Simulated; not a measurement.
Na₂FeO₃ (P4mm) at 3 levels of theory

One geometry, relaxed with PBE; plane waves with PAW potentials, scalar-relativistic. Gaps are the least over mesh and band path; pressure is positive in compression.

```
CELL_PARAMETERS angstrom
3.71020 0.00000 0.00000
0.00000 3.71020 0.00000
0.00000 0.00000 6.19183
ATOMIC_POSITIONS crystal
Na 0.50000 0.50000 0.25571
Na 0.50000 0.50000 0.74860
Fe 0.00000 0.00000 0.46228
O 0.50000 0.00000 0.53055
O 0.00000 0.50000 0.53055
O 0.00000 0.00000 0.17501
```

```json
{"level": "PBE", "cutoff (eV)": "420", "k mesh": "8×8×6", "gap (eV)": "0", "pressure (GPa)": "0.0", "largest moment (μB)": "2.59"}
```

What comes out on the same cell with r2SCAN, PBE+U?

| level | cutoff (eV) | k mesh | gap (eV) | pressure (GPa) | largest moment (μB) |
| --- | --- | --- | --- | --- | --- |
| r2SCAN | 500 | 8×8×6 | 0 | -2.2 | 2.98 |
| PBE+U | 420 | 8×8×6 | 0 | 4.5 | 3.30 |

The state reached may not be the lowest one. Moments started parallel, and an antiferromagnetic order may lie lower.

The cell was found from a structure generator's guess, not taken from experiment.

Time and hardware: 5 of the runs behind this (inputs of 6 atoms) took 3.2 to 12 min of wall time each (median 7 min), on one thread of Arm Neoverse N1. Among them: PBE+U single point, 7 min; r2SCAN single point, 12 min. The times give a sense of scale, and aren't a controlled comparison. The hosts were shared, and the program was a development build.
